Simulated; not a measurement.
Y (bcc (W type), space group No. 229) at seven volumes, PBEsol (plane waves, PAW), scaled uniformly. One row is withheld.

| V (Å³/atom) | P (GPa) |
|---|---|
| 28.529 | 4.45 |
| 29.469 | 2.78 |
| 30.410 | 1.30 |
| 31.350 | 0.00 |
| 32.291 | -1.15 |
| 33.231 | -2.17 |
| 34.172 | ? |

### Question
Fit the shown pressures and predict the withheld one.

### Answer
P = (3/2)B₀(x^(7/2) − x^(5/2))[1 + (3/4)(B′ − 4)(x − 1)] with x = (V₀/V)^(2/3). Least squares on the six rows gives V₀ = 31.350 Å³/atom, B₀ = 40.8 GPa, B′ = 3.13. At V = 34.172, x = 0.9442 and P = -3.07 GPa. The run itself gave -3.07 GPa.

Space group Im-3m (bcc (W type)). The start of the workflow was typed in or built on a structure type; neither database checked (COD, Materials Project) lists it. It is not the phase usual at ambient conditions (space group No. 194). The cell was relaxed with PBEsol under the symmetry of its start. At this level the phase is dynamically unstable (imaginary phonons). The run is not spin-polarised.

Potentials: the earlier of the program's two PAW sets. The files were generated under PBE; for other functionals the program regenerates the frozen cores, and for LDA and PBEsol the local potential too.
